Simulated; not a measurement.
Input file for the program:

Input:
```yaml
crystal:
  lattice:
    - [3.977255043, 0.0, 0.0]
    - [0.0, 3.977255043, 0.0]
    - [0.0, 0.0, 3.977255043]
  atoms:
    - { symbol: Sc, position: [0.0, 0.0, 0.0] }
    - { symbol: Pt, position: [0.5, 0.5, 0.0] }
    - { symbol: Pt, position: [0.0, 0.5, 0.5] }
    - { symbol: Pt, position: [0.5, 0.0, 0.5] }
kpoints:
  mp_grid: { grid: [10, 10, 10] }
  band_path:
    path:
      - [[0.0, 0.0, 0.0], [0.0, 0.5, 0.0], [0.5, 0.5, 0.0], [0.0, 0.0, 0.0], [0.5, 0.5, 0.5], [0.0, 0.5, 0.0]]  # Γ-X-M-Γ-R-X
      - [[0.5, 0.5, 0.5], [0.5, 0.5, 0.0]]  # R-M
    npoints: 18
hamiltonian:
  xc: r2scan
  pseudopotentials: { kind: paw }
scf:
  n_extra_bands: 8
  convergence: { dr2_threshold: 0.0000000001 }
  occupations: { method: gaussian, width: 0.1 }
checkpoint: { write: metal.run }
output:
  forces: true
  stress: true
  eigenvalues: true
  cutoff_correction: 700 eV
  dos:
    e_range: [-15.0, 12.0]
    de: 0.05
    nscf_kmesh: { grid: [16, 16, 16] }
    projected: { site_lists: { cell: [Pt, Sc] } }
```

Output (shortened):

```
Pseudopotential: Sc, paw, valence charge 11
Pseudopotential: Pt, paw, valence charge 18
Functional definition: r2SCAN
Crystal: 4 atoms, lattice volume = 62.914 Å³
Basis set: ecut = 500 eV, 1575 PW (Γ), exchange–correlation on 120×120×120 points (64 copies of the dense FFT grid, shifted against one another)
Bands: 41, of which v1, the nominal top of the filled ones, is band 33 counted from 1 (32 counted from 0)
Symmetry: 48 space group operations
Space group: Pm-3m (ITA 221), of the structure as read, at distance tolerance 4.0e-5 Å
k-points: 56 of 1000
SCF iter   1: F=—  HF=-39755.459182 eV  |F-HF|=—  |Δ(HF+E_count)|=         —  Δρ=2.02e-2  dr2=3.94e-1  dr2_τ=6.38e-2  ethr=1.77e-3  ⟨swp⟩=5.5  Hψ=7854  notcnv=0
preconditioner: auto → Kerker (q_TF=auto, 2.743 Å⁻¹)
SCF iter   2: F=—  HF=-39755.459900 eV  |F-HF|=—  |Δ(HF+E_count)|=   7.19e-4  Δρ=5.02e-3  dr2=1.87e-2  dr2_τ=9.95e-3  ethr=6.05e-4  ⟨swp⟩=2.0  Hψ=3130  notcnv=0  defer=98
SCF iter   3: F=—  HF=-39755.462823 eV  |F-HF|=—  |Δ(HF+E_count)|=   2.92e-3  Δρ=2.49e-3  dr2=2.70e-3  dr2_τ=1.92e-4  ethr=2.87e-5  ⟨swp⟩=1.4  Hψ=2296  notcnv=0  defer=98
SCF iter   4: F=—  HF=-39755.463991 eV  |F-HF|=—  |Δ(HF+E_count)|=   1.17e-3  Δρ=5.37e-4  dr2=1.27e-4  dr2_τ=1.68e-5  ethr=4.16e-6  ⟨swp⟩=2.6  Hψ=3859  notcnv=0  defer=98
SCF iter   5: F=—  HF=-39755.464064 eV  |F-HF|=—  |Δ(HF+E_count)|=   7.26e-5  Δρ=2.03e-4  dr2=3.88e-5  dr2_τ=3.22e-6  ethr=1.95e-7  ⟨swp⟩=2.3  Hψ=3537  notcnv=0  defer=98
SCF iter   6: F=—  HF=-39755.464086 eV  |F-HF|=—  |Δ(HF+E_count)|=   2.23e-5  Δρ=3.72e-5  dr2=5.29e-7  dr2_τ=5.98e-8  ethr=5.97e-8  ⟨swp⟩=2.1  Hψ=3007  notcnv=0  defer=98
SCF iter   7: F=—  HF=-39755.464091 eV  |F-HF|=—  |Δ(HF+E_count)|=   4.56e-6  Δρ=1.17e-5  dr2=1.25e-7  dr2_τ=6.09e-9  ethr=8.14e-10  ⟨swp⟩=2.3  Hψ=3429  notcnv=0  defer=98
SCF iter   8: F=—  HF=-39755.464091 eV  |F-HF|=—  |Δ(HF+E_count)|=   5.49e-8  Δρ=3.26e-6  dr2=7.70e-9  dr2_τ=4.83e-10  ethr=1.92e-10  ⟨swp⟩=2.1  Hψ=3077  notcnv=0  defer=98
SCF iter  10: F=-39755.464091 eV  HF=-39755.464091 eV  |F-HF|=2.18e-11  |Δ(HF+E_count)|=  5.82e-11  Δρ=1.60e-7  dr2=1.85e-11  dr2_τ=1.52e-12  ethr=1.00e-12  ⟨swp⟩=7.4  Hψ=8780  notcnv=0
SCF 1 converged in 10 iterations: F = -39755.464091 eV  dr2 = 1.85e-11
NSCF: frozen V_eff on 110 k-points
NSCF: frozen V_eff on 165 k-points
SCF converged after 10 iterations
Free energy (F): -39755.464091 eV
Harris-Foulkes:  -39755.464091 eV  (|F-HF|=2.18e-11)
Internal energy: -39755.451618 eV  (E = F + TS)
E sigma→0 (E₀):  -39755.457854 eV
Entropy (-TS):   -0.012472 eV (-3.118 meV/atom)
Estimated correction to a cutoff of 700 eV: -0.008550 eV
Fermi energy:    20.250966 eV
--- Per-component energies (eV) ---
  E_band       = -649.133249
  E_kinetic    = 2179.883393
  E_local      = -5474.278480  (includes V_loc(G=0)·N_el)
  E_nonlocal   = 682.683865
  E_hartree    = 2031.879324
  E_xc         = -855.265199
  E_vxc        = -1161.933048  (∫ρ·V_xc dr)
  E_paw        = -29402.815883  (= ΣΔE_a)
  E_vpaw       = -1014.254988  (= ΣTr[D̂ρ^β])
  E_aug_tail   = 0.000460  (compensation charges beyond the density's cutoff)
  E_vtau       = 75.007093  (kinetic-family band-sum trace: ∫τ·v_τ [+ j·A + Jᵃ·Aᵃ] dr)
  E_ewald      = -8916.606123
  E_core_change = -0.932975  (= ΣΔE_core)
  E_smearing   = -0.012472  (= −TS)
  E_closure    =  0.000000  (closes the sum)
  Σ components = -39755.464091   (vs F -39755.464091, Δ=0.00e0)
  [band-id]    e_kinetic+e_local+e_nonlocal+2·e_hartree+e_vxc+e_vpaw+e_augmentation_tail+e_vtau = -649.133057   (vs E_band -649.133249, Δ=1.91e-4)
--- Forces (eV/Å), atoms counted from 1 ---
  atom   1  Sc     0.00000000     0.00000000     0.00000000
  atom   2  Pt     0.00000000     0.00000000     0.00000000
  atom   3  Pt     0.00000000     0.00000000     0.00000000
  atom   4  Pt     0.00000000     0.00000000     0.00000000
  max |Σ_I F_I| component: 0.0 eV/Å
--- Stress (GPa, compression-positive) ---
       -0.001583       0.000000       0.000000
        0.000000      -0.001583       0.000000
        0.000000       0.000000      -0.001583
  P = ⅓ Tr σ = -0.0016 GPa (-0.016 kbar)
--- Band table (eV; the first three rows and the last of 56) ---
  k-point 0: bands = ["-80.1136", "-80.0824", "-80.0824", "-33.8730", "-33.8730", "-33.8730", "-33.6809", "-33.6809", "-33.6809", "-33.5758", "-33.5758", "-33.5758", "-30.9564", "-8.6126", "-8.6126", "-8.6126", "10.9479", "13.8131", "14.0662", "14.0662", …
  k-point 1: bands = ["-80.1129", "-80.0831", "-80.0824", "-33.8688", "-33.8688", "-33.8664", "-33.6820", "-33.6820", "-33.6812", "-33.5838", "-33.5789", "-33.5789", "-30.9552", "-8.6180", "-8.6135", "-8.6135", "11.0815", "13.8942", "14.1146", "14.1765", …
  k-point 2: bands = ["-80.1110", "-80.0850", "-80.0824", "-33.8574", "-33.8574", "-33.8472", "-33.6857", "-33.6857", "-33.6820", "-33.6069", "-33.5869", "-33.5869", "-30.9522", "-8.6321", "-8.6157", "-8.6157", "11.4705", "14.1193", "14.2438", "14.4954", …
  k-point 55: bands = ["-80.0927", "-80.0927", "-80.0927", "-33.9743", "-33.8343", "-33.8343", "-33.8343", "-33.6004", "-33.6004", "-33.5774", "-33.5774", "-33.5774", "-30.9519", "-8.6358", "-8.6358", "-8.6358", "13.6033", "13.6033", "13.6033", "14.2519", …
```

Cost: very roughly 30 core-seconds on shared cores.

The first step of the workflow began from a Materials Project structure, measured or hypothetical; the Crystallography Open Database files this formula in space group No. 221, but the cells were not matched. Its standing as an ambient phase is unchecked. The cell was relaxed with r²SCAN under the symmetry of its start; its stability against distortions is not shown here. The run is not spin-polarised. Spin–orbit coupling is left out wherever it is not named.

Potentials: the later of the program's two PAW sets.

The program is a plane-wave DFT code.
